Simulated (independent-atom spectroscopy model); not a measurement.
# Na₃SiTe₃: ion backscattering

Material: Na₃SiTe₃, density 3.572 g/cm³ (from a DFT-relaxed cell). Simulated ion backscattering from a thin film (Rutherford cross sections with L'Ecuyer screening, mean atomic weights, no energy loss or resonances); ideal resolution, and atoms about as light as the ion give no peak.

Conditions: 2 MeV ⁴He ions, scattering angle 170°.

| energy (keV) | assignment | relative intensity | kinematic factor | cross section (b/sr) |
| --- | --- | --- | --- | --- |
| 995 | Na | 4.3 | 0.4974 | 0.150 |
| 1131 | Si | 2.3 | 0.5657 | 0.247 |
| 1766 | Te | 100.0 | 0.8829 | 3.52 |
